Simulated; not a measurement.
# Vacancy hop by nudged elastic band: K2NaGaAs2

Run with:

```bash
dft run input.yaml --threads 4 --pin off --max-ram 8192MiB --backend cpu --events-out ev --progress --plain --runs-dir out
```

input.yaml:

```yaml
crystal:
  lattice:
    - [0.0, 4.4e-07, 13.303958]
    - [6.813381, -2.3e-07, 0.0]
    - [3.40669075, 7.49273578, -3.32598975]
  atoms:
    - { symbol: Ga, position: [0.37255704, 0.50346411, -0.00312716] }
    - { symbol: Ga, position: [0.12497082, 0.49895696, -0.00184088] }
    - { symbol: Na, position: [0.12498689, 0.00247614, -0.00256622] }
    - { symbol: Na, position: [0.37578602, -0.00203239, 0.00221807] }
    - { symbol: As, position: [0.29824975, 0.60040715, 0.1929718] }
    - { symbol: As, position: [0.20427372, 0.39573879, 0.81326734] }
    - { symbol: As, position: [0.45102212, 0.80060224, 0.80565805] }
    - { symbol: As, position: [0.04696782, 0.20261975, 0.18964442] }
    - { symbol: K, position: [0.41127813, 0.4130396, 0.6515527] }
    - { symbol: K, position: [0.08839153, 0.58460914, 0.3511922] }
    - { symbol: K, position: [0.33574683, 0.07268404, 0.34449594] }
    - { symbol: K, position: [0.16006769, 0.93466605, 0.64929239] }
    - { symbol: Ga, position: [0.87414788, 0.50124395, 0.00082597] }
    - { symbol: Ga, position: [0.62225338, 0.50270559, -0.00053801] }
    - { symbol: Na, position: [0.62465011, -0.00241017, 0.00167925] }
    - { symbol: Na, position: [0.87627969, -0.00052191, -0.0021271] }
    - { symbol: As, position: [0.79627814, 0.61022724, 0.1899562] }
    - { symbol: As, position: [0.70205337, 0.39467908, 0.80842628] }
    - { symbol: As, position: [0.9527839, 0.79178976, 0.81204228] }
    - { symbol: As, position: [0.54970477, 0.20193329, 0.18996859] }
    - { symbol: K, position: [0.91108153, 0.42325366, 0.65066442] }
    - { symbol: K, position: [0.58607314, 0.58914568, 0.34912455] }
    - { symbol: K, position: [0.83968347, 0.06555262, 0.3500621] }
kpoints:
  mp_grid: { grid: [1, 2, 2] }
magnetization:
  spin_polarized: false
scf:
  occupations: { method: fermi_dirac, width: 0.1 }
hamiltonian:
  pseudopotentials: { kind: paw }
  xc: pbe
basis:
  ecutwfc: 420
neb:
  images: 5
  relax_end_points: true
  climbing: true
  f_tol: 0.05
  max_iterations: 40
  order_check: false
  final_atoms:
    - { symbol: Ga, position: [0.37255704, 0.50346411, -0.00312716] }
    - { symbol: Ga, position: [0.12497082, 0.49895696, -0.00184088] }
    - { symbol: Na, position: [0.12498689, 0.00247614, -0.00256622] }
    - { symbol: Na, position: [0.37578602, -0.00203239, 0.00221807] }
    - { symbol: As, position: [0.29824975, 0.60040715, 0.1929718] }
    - { symbol: As, position: [0.20427372, 0.39573879, 0.81326734] }
    - { symbol: As, position: [0.45102212, 0.80060224, 0.80565805] }
    - { symbol: As, position: [0.04696782, 0.20261975, 0.18964442] }
    - { symbol: K, position: [0.41127813, 0.4130396, 0.6515527] }
    - { symbol: K, position: [0.08839153, 0.58460914, 0.3511922] }
    - { symbol: K, position: [0.6600076, -0.06582965, 0.65077468] }
    - { symbol: K, position: [0.16006769, 0.93466605, 0.64929239] }
    - { symbol: Ga, position: [0.87414788, 0.50124395, 0.00082597] }
    - { symbol: Ga, position: [0.62225338, 0.50270559, -0.00053801] }
    - { symbol: Na, position: [0.62465011, -0.00241017, 0.00167925] }
    - { symbol: Na, position: [0.87627969, -0.00052191, -0.0021271] }
    - { symbol: As, position: [0.79627814, 0.61022724, 0.1899562] }
    - { symbol: As, position: [0.70205337, 0.39467908, 0.80842628] }
    - { symbol: As, position: [0.9527839, 0.79178976, 0.81204228] }
    - { symbol: As, position: [0.54970477, 0.20193329, 0.18996859] }
    - { symbol: K, position: [0.91108153, 0.42325366, 0.65066442] }
    - { symbol: K, position: [0.58607314, 0.58914568, 0.34912455] }
    - { symbol: K, position: [0.83968347, 0.06555262, 0.3500621] }
```

Origin of the cell: a database entry, scaled a little.

The cell is 2×1×1 cells of K2NaGaAs2 with one K taken out; atom 11 (K) hops into the empty site, 4.02 Å away before the end points are relaxed. All atoms were shaken by about 0.02 Å first.

Output (shortened):

```
SCF iter   1: F=—  HF=-70701.741639 eV  Δρ=1.56e-3  dr2=5.50e-2  defer=6
SCF iter   2: F=—  HF=-70701.726590 eV  Δρ=9.09e-4  dr2=1.33e-2  defer=6
SCF iter   3: F=—  HF=-70701.725420 eV  Δρ=6.51e-4  dr2=5.21e-3  defer=6
[… 3 lines left out …]
SCF iter   7: F=—  HF=-70701.723211 eV  Δρ=1.45e-5  dr2=3.20e-6  defer=6
SCF iter   8: F=—  HF=-70701.723211 eV  Δρ=4.87e-6  dr2=2.78e-7  defer=6
SCF iter   9: F=-70701.723211 eV  HF=-70701.723211 eV  Δρ=2.08e-6  dr2=3.87e-8
NEB iter   1: max|band force component| = 4.326e-1 eV/Å  barrier→ = 0.2795 eV  barrier← = 0.2795 eV  CI = image 3  Δτ_max = 0.0969 Å  (64 SCF iters)
NEB iter   2: max|band force component| = 1.085e-1 eV/Å  barrier→ = 0.1528 eV  barrier← = 0.1528 eV  CI = image 3  Δτ_max = 0.1269 Å  (38 SCF iters)
NEB iter   3: max|band force component| = 1.022e-1 eV/Å  barrier→ = 0.1146 eV  barrier← = 0.1146 eV  CI = image 3  Δτ_max = 0.0268 Å  (40 SCF iters)
NEB iter   4: max|band force component| = 2.838e-2 eV/Å  barrier→ = 0.1079 eV  barrier← = 0.1079 eV  CI = image 3  Δτ_max = 0.0000 Å  (35 SCF iters)
--- NEB band (7 images, 4 band iterations, 177 SCF iterations, 96 more in tests of the images' electronic states and relaxations of end points) ---
  forward barrier  = 0.107906 eV
  backward barrier = 0.107888 eV
  lagrangian_above_aufbau_ev (what the smearing adds, to first order; not taken off the barriers): saddle image -0.170075 eV, end points -0.182658 and -0.182728 eV
  climbing image's point = of an order that was not read
  energies are F+E_penalty+E_count in eV, relative to image 0
  image     s (Å)  Δ vs image 0  max|band force component| (eV/Å)
      0    0.0000      0.000000                                 —
      1    0.5926      0.032659                          1.650e-2
      2    1.1852      0.083732                          2.755e-2
  *   3    1.7778      0.107906                          2.838e-2
      4    2.3712      0.083580                          2.787e-2
      5    2.9647      0.032380                          1.668e-2
      6    3.5583      0.000017                                 —
```

The converged band:

| image | path over all atoms (Å) | ΔF (eV) | K x | y | z (Å) |
| --- | --- | --- | --- | --- | --- |
| 0 | 0.00 | 0.000 | 1.68 | 2.74 | 3.67 |
| 1 | 0.59 | 0.033 | 1.71 | 3.04 | 4.09 |
| 2 | 1.19 | 0.084 | 1.75 | 3.38 | 4.53 |
| 3 | 1.78 | 0.108 | 1.71 | 3.75 | 4.98 |
| 4 | 2.37 | 0.084 | 1.67 | 4.11 | 5.44 |
| 5 | 2.96 | 0.032 | 1.70 | 4.45 | 5.88 |
| 6 | 3.56 | 0.000 | 1.74 | 4.75 | 6.30 |

Highest image (3), forces in eV/Å:

```xyz
23
Lattice="0.000 0.000 13.304 6.813 0.000 0.000 3.407 7.493 -3.326" Properties=species:S:1:pos:R:3:forces:R:3 pbc="T T T" image=3
Ga    3.311    0.125    4.927    0.007   -0.009    0.028
Ga    3.333    0.117    1.677    0.004    0.007    0.006
Na    0.011    0.244    1.741   -0.004    0.002   -0.009
Na    0.002    0.218    4.887   -0.011    0.007    0.000
As    4.561    1.646    3.340   -0.001   -0.018   -0.019
As    5.382    6.119   -0.023    0.012    0.009   -0.011
As    8.239    6.260    3.146   -0.006   -0.003   -0.007
As    2.014    1.341   -0.157   -0.020    0.012   -0.009
K     5.133    4.968    3.144   -0.005    0.001    0.008
K     5.122    2.548   -0.089   -0.003   -0.007   -0.006
K     1.708    3.746    4.985    0.000    0.000    0.000
K     8.523    4.850    0.095   -0.003   -0.009    0.002
Ga    3.489   -0.120   11.618   -0.005   -0.007   -0.005
Ga    3.511   -0.128    8.368   -0.007    0.009   -0.028
Na    0.006   -0.220    8.408    0.011   -0.007    0.000
Na   -0.003   -0.247   11.554    0.004   -0.002    0.009
As    4.846    1.371    9.993   -0.012   -0.009    0.011
As    5.667    5.844    6.629    0.001    0.018    0.019
As    8.214    6.148   10.126    0.020   -0.012    0.008
As    1.989    1.230    6.823    0.006    0.003    0.007
K     5.106    4.942   10.059    0.003    0.007    0.006
K     5.096    2.522    6.826    0.005   -0.001   -0.008
K     1.705    2.640    9.874    0.003    0.010   -0.003
```

Barrier of this path: 0.11 eV forwards, 0.11 eV backwards, after 4 band iterations.

Caveats: no moments, though an odd count or open d shells may carry them; the k mesh is coarse if the cell is a metal; a small cell with a neutral vacancy and no spin, whose shape can make like sites unlike; the cell is held at a rescaled volume, and strain moves barriers; the hop was drawn among near neighbours and need not be the easiest path; few images and a loose tolerance, and neither the top nor the ends were tested for their order.

The run took 4.6 min on 4 threads of AMD EPYC 7B13 (Zen 3), with other jobs on the host, peak memory 4 GiB, from the program's own first density.
